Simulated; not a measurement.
In the unnamed program at the PBE+D3(BJ) level (PAW), Li in the dhcp (α-La type) structure (P6_3/mmc) relaxes to a = 2.957 Å, c = 9.645 Å. Li on 2a has 12 nearest neighbours from 2.95 Å (cuboctahedral); Li on 2c has 12 nearest neighbours from 2.95 Å (anticuboctahedral).

Electronic character: metallic (no gap).

The workflow started from a Materials Project entry (that database holds measured and hypothetical structures alike); the Crystallography Open Database files this formula in space group No. 194, but the cells were not matched. It is not the phase usual at ambient conditions (space group No. 229). The PBE+D3(BJ) relaxation kept the symmetry of its start; whether a distortion lowers the energy is not shown. The pairwise dispersion correction was not fitted to metals. Axis ratios of metals converge slowly with the k-mesh, so a and c are less sure than the volume.

Potentials: the later of the program's two PAW sets.
